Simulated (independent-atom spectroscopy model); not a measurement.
Ion backscattering of Zn₂Ni₉O₁₃

Material: Zn₂Ni₉O₁₃, density 6.248 g/cm³ (from a DFT-relaxed cell). Calculated for a thin film: kinematic factor at the mean atomic weight, Rutherford cross section in the laboratory frame with L'Ecuyer screening, area = atoms × cross section. Energy loss, isotope splitting and nuclear resonances are left out, resolution is ideal, and atoms about as light as the ion give no peak.

Conditions: 2.3 MeV ⁴He ions, scattering angle 170°.

```csv
energy (keV),assignment,relative intensity,kinematic factor,cross section (b/sr)
834,O,10.5,0.3625,0.0560
1754,Ni,100.0,0.7625,0.770
1803,Zn,25.5,0.7840,0.885
```

Question: How do the shares of the listed intensity compare with the atomic fractions?

Answer: Ni: 73.5 % of the intensity, 37.5 % of the atoms; Zn: 18.8 % of the intensity, 8.3 % of the atoms; O: 7.7 % of the intensity, 54.2 % of the atoms. The Rutherford cross section grows roughly as Z².
